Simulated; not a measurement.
Starting cell, Ag₂S (anti-fluorite):

```
Ag2S
1.0
    0.00000     6.08973     6.08973
    3.04486     0.00000     3.04486
    3.04486     3.04486     0.00000
S Ag
2 4
Direct
  0.00000   0.00000   0.00000
  0.50000   0.00000   0.00000
  0.12500   0.25000   0.25000
  0.62500   0.25000   0.25000
  0.37500   0.75000   0.75000
  0.87500   0.75000   0.75000
```

A phonon eigenvector at L = (0.5, 0.0, 0.0) is frozen into this cell: atom i moves by Q times the vector below, so Q is the largest atomic displacement, in Å. The cell is held. (q is in reciprocal vectors of the primitive cell; the cell shown is doubled to hold the pattern.)

```json
[
 {"atom": "Ag3", "x": "0.577", "y": "-0.577", "z": "-0.577"},
 {"atom": "Ag4", "x": "-0.577", "y": "0.577", "z": "0.577"},
 {"atom": "Ag5", "x": "0.577", "y": "-0.577", "z": "-0.577"},
 {"atom": "Ag6", "x": "-0.577", "y": "0.577", "z": "0.577"}
]
```

Atoms not listed stay in place.

Computed with PBEsol (plane waves to 420 eV, PAW, scalar-relativistic). k mesh 13×13×13 (Γ-centred), Fermi-Dirac smearing 0.05 eV. Energies are smeared free energies. With partly filled bands, energies and forces of such displacements shift with the k mesh and the smearing. Ag2S was placed on the fluorite prototype; in this space group it isn't among the measured cells at hand, so whether it has been observed is unchecked; the measured ambient cells at hand have space group No. 14. Ag2S was relaxed with its symmetry unable to fall. At this level the bands of Ag2S touch or barely overlap. The zero of ΔE is the undisplaced structure.

```csv
Q (Å),ΔE (meV/cell)
-0.180,230
-0.120,101
-0.060,25
0.000,0
0.060,25
0.120,101
0.180,230
```

Task: Which DFPT wavenumber at L = (0.5, 0.0, 0.0) belongs to this mode?
A. 159 cm⁻¹
B. 34 cm⁻¹
C. 93 cm⁻¹
D. 70 cm⁻¹

Result: C, 93 cm⁻¹. The curvature of the scan gives 93 cm⁻¹

(For displaced atoms, the force is minus the slope of the energy, and its curvature is a force constant, which sets phonon frequencies.)
